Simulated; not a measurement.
# Field gradients of CsB₃H₃ from run to run

Cell of run 1: a Materials Project structure (computed, not necessarily an observed phase), taken as it stands.

```cif
data_CsB3H3
_symmetry_space_group_name_H-M 'Fm-3m'
_symmetry_Int_Tables_number 225
_cell_length_a 9.7296
_cell_length_b 9.7296
_cell_length_c 9.7296
_cell_angle_alpha 90.000
_cell_angle_beta 90.000
_cell_angle_gamma 90.000
loop_
_atom_site_label
_atom_site_type_symbol
_atom_site_symmetry_multiplicity
_atom_site_Wyckoff_symbol
_atom_site_fract_x
_atom_site_fract_y
_atom_site_fract_z
Cs Cs 8 c 0.2500 0.2500 0.2500
B B 24 e 0.5000 0.8743 0.5000
H H 24 e 0.5000 0.5000 0.7499
```

One atom of each set is listed; the run and its k-mesh use a cell of 14 atoms with edges of 6.88, 6.88, 6.88 Å.

Relaxed positions (PBE, cell held):

Cs (0.2500, 0.2500, 0.2500)
B (0.5000, 0.8743, 0.5000)
H (0.5000, 0.5000, 0.7499)

All runs are DFT with the program (plane waves and PAW, scalar-relativistic unless spin–orbit coupling is named, Γ-centred meshes, Fermi–Dirac smearing where given) in this cell.

Run 1: PBE, atoms as given; 420 eV, 6×6×6 k-points, smearing 0.05 eV.
Run 2: r2SCAN, at the relaxed atoms; 500 eV, 6×6×6 k-points, smearing 0.05 eV.
Run 3: PBE with spin–orbit coupling, at the relaxed atoms; 420 eV, 6×6×6 k-points, smearing 0.05 eV.

```tsv
run	B V_zz (η)	H V_zz (η)
1	-0.48 (0.00)	1.91 (0.00)
2	-0.45 (0.00)	1.90 (0.00)
3	?	?
```

V_zz in 10²¹ V/m²; 2 of the 3 sets of like atoms are followed.

Problem. Estimate the row of run 3.

Solution. B: -0.47 (0.00); H: 1.90 (0.00). It lies nearest to run 1, from whose tensors on these sites it differs by 0.01 at most (largest principal value of the difference). 

Time and hardware: 3 timed runs behind this (inputs of 14 atoms) needed 13 s to 1.7 min of wall time each, on one thread of Arm Neoverse V1. Launch command: `dft run input.yaml --threads 1 --pin off --max-ram 2560MiB --backend cpu --events-out ev --progress --plain --runs-dir out`. The hosts were shared, and the program was a development build.
